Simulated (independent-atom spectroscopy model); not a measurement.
Model calculation of the specular X-ray reflectivity by Parratt recursion with Névot-Croce roughness and Henke factors; no beam divergence or background; θ is the grazing angle of incidence, not 2θ. Photon energy 8047.8 eV (λ = 1.5406 Å).

**Question.** A film of WS₂ lies on Si (density 2.33 g/cm³, roughness 1 nm). What thickness, density and surface roughness give this curve?

```
θ (°)  log₁₀ R
  0.1    -0.02
 0.15    -0.03
  0.2    -0.04
 0.25    -0.06
  0.3    -0.10
 0.35    -0.25
  0.4    -1.24
 0.45    -1.10
  0.5    -1.55
 0.55    -2.37
  0.6    -1.88
 0.65    -2.16
  0.7    -3.13
 0.75    -2.68
  0.8    -2.61
 0.85    -3.15
  0.9    -3.77
 0.95    -3.25
    1    -3.34
 1.05    -4.01
  1.1    -4.26
 1.15    -3.88
  1.2    -4.05
 1.25    -4.77
  1.3    -4.83
 1.35    -4.53
  1.4    -4.76
 1.45    -5.47
  1.5    -5.45
 1.55    -5.22
  1.6    -5.48
 1.65    -6.16
  1.7    -6.13
 1.75    -5.95
  1.8    -6.22
 1.85    -6.85
  1.9    -6.85
 1.95    -6.71
    2    -6.99
 2.05    -7.58
  2.1    -7.62
 2.15    -7.52
  2.2    -7.79
 2.25    -8.35
  2.3    -8.43
 2.35    -8.37
  2.4    -8.64
```

**Answer.** The curve was made with thickness 21.7 nm, density 7.24 g/cm³ and roughness 0.92 nm. In a fit the fringe spacing fixes the thickness, the fringe contrast, and the critical angle where the film's is the higher one, the density, and the decay at high angle the roughness. Three successive clear minima on this grid, from 1.85° to 2.3°, give λ/(2Δsin θ) ≈ 20 nm without a refraction correction.
